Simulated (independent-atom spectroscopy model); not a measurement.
Simulated ion backscattering from a thin film (Rutherford cross sections with L'Ecuyer screening, mean atomic weights, no energy loss or resonances); ideal resolution, and atoms about as light as the ion give no peak. Conditions: 3 MeV ⁷Li ions, scattering angle 170°.

Q: Which composition gives this spectrum?

| energy (keV) | relative intensity |
| --- | --- |
| 463 | 5.1 |
| 2182 | 86.0 |
| 2372 | 37.3 |
| 2623 | 100.0 |

In this model the signal per atom, relative to the largest, is 0.00637 for the peak at 463, 0.215 for the peak at 2182, 0.373 for the peak at 2372, 1.00 for the peak at 2623.

A. Sr₂Sn₃PbO₈
B. Sr₂SnPb₃O₁₀
C. Sr₄SnPbO₈
D. Sr₂Sn₂PbO₈

A: C. Assignments: 463 O, 2182 Sr, 2372 Sn, 2623 Pb. Intensity over signal per atom gives O 5.1/0.00637 ≈ 800, Sr 86.0/0.215 ≈ 400, Sn 37.3/0.373 ≈ 100, Pb 100.0/1.00 ≈ 100, in the ratio 8 : 4 : 1 : 1.
